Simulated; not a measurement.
## LiRe₃ under strains and displacements

All numbers below come from an electronic-structure code, DFT PBEsol, scalar-relativistic, plane waves, PAW.

Settings: cutoff 420 eV, Γ-centred mesh 12×12×12 on the computed 4-atom cell, Gaussian smearing of 0.10 eV; no spin polarisation.

Reference cell:

```
Li Re
1.0
     0.00000    3.05288    3.05288
     3.05288    0.00000    3.05288
     3.05288    3.05288    0.00000
Li Re
1 3
Direct
  0.00000 0.00000 0.00000
  0.75000 0.75000 0.75000
  0.25000 0.25000 0.25000
  0.50000 0.50000 0.50000
```

Each variant moves atoms of this cell by the vectors given, if any (Å), and then applies a symmetric strain (tensor components, Cartesian axes). The reference cell isn't relaxed at this level. Energies are per atom at zero smearing, counted from the lowest variant. Pressure is positive in compression.

1. strain (xx yy zz yz xz xy, %) -3.15 -3.15 -3.15 2.00 2.00 2.00; moves: Li1 (-0.039, -0.039, -0.039); Re2 (0.053, 0.053, 0.053); Re3 (0.008, 0.008, 0.008); Re4 (-0.022, -0.022, -0.022)
2. strain (xx yy zz yz xz xy, %) -1.34 -1.34 -1.34 0.00 0.00 0.00
3. strain (xx yy zz yz xz xy, %) 4.74 4.74 4.74 0.00 0.00 0.00
4. strain (xx yy zz yz xz xy, %) 3.67 3.67 3.67 0.00 0.00 0.00
5. strain (xx yy zz yz xz xy, %) 0.69 0.69 0.69 0.00 0.00 0.00
6. strain (xx yy zz yz xz xy, %) -3.03 -3.03 -3.03 0.00 0.00 0.00

```json
{"result": "A", "ΔE (meV/atom)": "234.6", "P (GPa)": "-30.25", "largest force (eV/Å)": "0.00"}
{"result": "B", "ΔE (meV/atom)": "333.7", "P (GPa)": "-34.09", "largest force (eV/Å)": "0.00"}
{"result": "C", "ΔE (meV/atom)": "0.0", "P (GPa)": "0.41", "largest force (eV/Å)": "0.00"}
{"result": "D", "ΔE (meV/atom)": "41.5", "P (GPa)": "-14.91", "largest force (eV/Å)": "0.00"}
{"result": "E", "ΔE (meV/atom)": "120.7", "P (GPa)": "21.52", "largest force (eV/Å)": "2.12"}
{"result": "F", "ΔE (meV/atom)": "35.4", "P (GPa)": "16.88", "largest force (eV/Å)": "0.00"}
```

Problem. Which variant gave which result?

Solution. A is 4, B is 3, C is 2, D is 5, E is 1, F is 6. The pressure falls as the cell grows: from the smallest volume to the largest the variants are 1, 6, 2, 5, 4, 3.

Spin–orbit coupling is left out, which can shift energies with elements as heavy as these.

Run times: 6 timed runs behind this (PBEsol single point; inputs of 4 atoms) needed 5.3 to 22 s of wall time each (median 7.5 s), on one thread (processor not recorded). Launch command: `dft run input.yaml --threads 1 --pin off --max-ram 1331MiB --backend cpu --events-out ev --progress --plain --runs-dir out`. The program was a development build.
